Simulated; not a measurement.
Input:

Mn:
```yaml
crystal:
  lattice:
    - [4.42133, 0.00000, 0.00000]
    - [0.00000, 2.79381, 0.00000]
    - [0.00000, 0.00000, 4.67655]
  atoms:
    - { symbol: Mn, position: [0.75000, 0.50000, 0.18951] }
    - { symbol: Mn, position: [0.25000, 0.50000, 0.81049] }
    - { symbol: Mn, position: [0.75000, 0.00000, 0.68951] }
    - { symbol: Mn, position: [0.25000, 0.00000, 0.31049] }
```
The run is spin-polarised.

This is the r²SCAN+D4-relaxed structure.

Q: All from r²SCAN+D4 in a plane-wave PAW code, unless another level is named. Predict the magnetic order.

A: antiferromagnetic.

Space group Cmcm. A made-up cell: these elements were put on the sites of a structure type; neither database checked (COD, Materials Project) lists it. It is not the phase usual at ambient conditions (space group No. 217). Symmetry was held in the r²SCAN+D4 relaxation, as lowered by the spin order; whether a distortion lowers the energy is not shown. Magnetic state: antiferromagnetic, chosen from 5 collinear starts compared on coarse meshes (ties went to the first, and starts can fall back to one state), not a proven ground state. Other orbital occupations within this spin state were not tried. For itinerant 3d metals, meta-GGAs of the SCAN family and hybrids are commonly reported to give too large moments. The pairwise dispersion correction was not fitted to metals.

Potentials: the later of the program's two PAW sets.
